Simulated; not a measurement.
Relaxed-ion elastic tensor of HfC (rock salt, space group No. 225) in GPa (Voigt order), PBEsol (plane waves, PAW); density 12.94 g/cm³, 12.22 Å³ per atom.

```
     1    2    3    4    5    6
-  ---  ---  ---  ---  ---  ---
1  539  103  103  0.0  0.0  0.0
2  103  539  103  0.0  0.0  0.0
3  103  103  539  0.0  0.0  0.0
4  0.0  0.0  0.0  174  0.0  0.0
5  0.0  0.0  0.0  0.0  174  0.0
6  0.0  0.0  0.0  0.0  0.0  174
```

Task: Is the crystal mechanically stable?

Result: Yes: the smallest eigenvalue of C is 174 GPa.

Task: Work out the Voigt, Reuss and Hill averages.

Result: K_V = 249, K_R = 249, K_H = 249; G_V = 192, G_R = 190, G_H = 191 GPa.

Task: Give Young's modulus, Poisson's ratio, Pugh's ratio and the universal anisotropy index.

Result: E = 9KG/(3K + G) = 456 GPa; ν = 0.19; K/G = 1.30 (brittle by the Pugh limit of 1.75); A_U = 5G_V/G_R + K_V/K_R − 6 = 0.06.

Task: Estimate the sound speeds and the Debye temperature.

Result: v_l = √((K + 4G/3)/ρ) = 6230 m/s, v_t = √(G/ρ) = 3840 m/s, mean 4240 m/s; Θ = (h/k)(3n/4πV)^(1/3) v_m = 547 K.

Task: Give the Zener ratio and Young's modulus along [100], [110] and [111].

Result: A = 2C44/(C11 − C12) = 0.80; 1/E = S11 − 2(S11 − S12 − S44/2)Γ with Γ = 0, 1/4, 1/3 gives 506, 442, 424 GPa.

Task: Solve the Christoffel equation for the three sound speeds along [100], [110], [111].

Result: Eigenvalues of C_ijkl n_j n_l equal ρv². In km/s, slowest first: [100] 3.67, 3.67, 6.46; [110] 3.67, 4.10, 6.19; [111] 3.97, 3.97, 6.10.

Space group Fm-3m (rock salt). Symmetry was held in the PBEsol relaxation. The run is not spin-polarised. As this level gives no gap, shear constants depend on the k-mesh and smearing (Fermi–Dirac, 0.1 eV here). Scalar-relativistic: spin–orbit coupling is off unless named, which matters more the heavier the elements.

Potentials: the earlier of the program's two PAW sets. The files were generated under PBE; for other functionals the program regenerates the frozen cores, and for LDA and PBEsol the local potential too.
